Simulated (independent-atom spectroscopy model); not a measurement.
X-ray reflectivity of Cr / Sc / SiC

Model calculation of the specular X-ray reflectivity by Parratt recursion with Névot-Croce roughness and Henke factors; no beam divergence or background; θ is the grazing angle of incidence, not 2θ. Photon energy 8047.8 eV; layers from the top.

| layer | density (g/cm³) | thickness (nm) | roughness of its top (nm) |
| --- | --- | --- | --- |
| Cr | 6.33 | 1.94 | 0.43 |
| Sc | 2.66 | 1.82 | 0.61 |
| SiC | 3.21 | substrate | 0.37 |

```tsv
θ (°)	log₁₀ R
0.1	-0.03
0.15	-0.04
0.2	-0.07
0.25	-0.13
0.3	-0.97
0.35	-1.34
0.4	-1.58
0.45	-1.75
0.5	-1.88
0.55	-1.99
0.6	-2.09
0.65	-2.18
0.7	-2.26
0.75	-2.34
0.8	-2.42
0.85	-2.50
0.9	-2.58
0.95	-2.67
1	-2.75
1.05	-2.84
1.1	-2.94
1.15	-3.03
1.2	-3.14
1.25	-3.24
1.3	-3.35
1.35	-3.47
1.4	-3.59
1.45	-3.72
1.5	-3.85
1.55	-3.99
1.6	-4.13
1.65	-4.27
1.7	-4.41
1.75	-4.55
1.8	-4.68
1.85	-4.79
1.9	-4.89
1.95	-4.97
2	-5.04
2.05	-5.10
```

The reflectivity stays below one half from 0.3° on. Away from its ends the grid shows no minima deeper than 0.02 in log₁₀ R, and log₁₀ R is -5.1 at 2.05°.
